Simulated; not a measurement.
Re:
```yaml
crystal:
  lattice:
    - [1.37639, 0.79466, 6.65710]
    - [-1.37639, 0.79466, 6.65710]
    - [0.00000, -1.58932, 6.65710]
  atoms:
    - { symbol: Re, position: [0.00000, 0.00000, 0.00000] }
    - { symbol: Re, position: [0.22222, 0.22222, 0.22222] }
    - { symbol: Re, position: [0.77778, 0.77778, 0.77778] }
```

Relaxed with PBEsol. Special points in fractions of this cell's reciprocal vectors: Γ (0.000, 0.000, 0.000); T (0.500, 0.500, 0.500); H2 (0.824, 0.176, 0.500); H0 (0.500, -0.176, 0.176); L (0.500, 0.000, 0.000); S0 (0.338, -0.338, 0.000); S2 (0.662, 0.000, 0.338); F (0.500, 0.000, 0.500).

**Question.** List the band energies nearest the Fermi level at these points for DFT-PBEsol with PAW potentials.

**Answer.** In eV from the Fermi level; about four levels below and three above (degenerate sets whole), none deeper than 8.9 eV; points with the same levels are listed once.

```json
[
 {"k": "Γ", "below": "-1.57 -1.57 -1.17 -1.17", "above": "0.58 0.58 2.65 2.65"},
 {"k": "T", "below": "-1.63 -1.63 -1.26 -1.26", "above": "0.58 1.15 1.15"},
 {"k": "H2", "below": "-2.28 -2.16 -2.15 -0.15", "above": "0.26 1.94 3.19"},
 {"k": "L", "below": "-2.10 -2.07 -1.56 -0.27", "above": "1.85 1.90 1.97"},
 {"k": "S0", "below": "-2.26 -2.21 -2.19 -0.14", "above": "0.27 1.95 3.18"},
 {"k": "F", "below": "-1.01 -1.00 -0.94 -0.63", "above": "1.55 3.99 4.15"}
]
```

Space group R-3m (9R (Sm type)). The first step of the workflow began from a Materials Project structure, measured or hypothetical; the Crystallography Open Database copy checked does not list it. It is not the phase usual at ambient conditions (space group No. 194). The PBEsol relaxation kept the symmetry of its start; of distortions, only those at the zone centre were tested. The run is not spin-polarised. Spin–orbit coupling is left out wherever it is not named.

Potentials: the later of the program's two PAW sets.
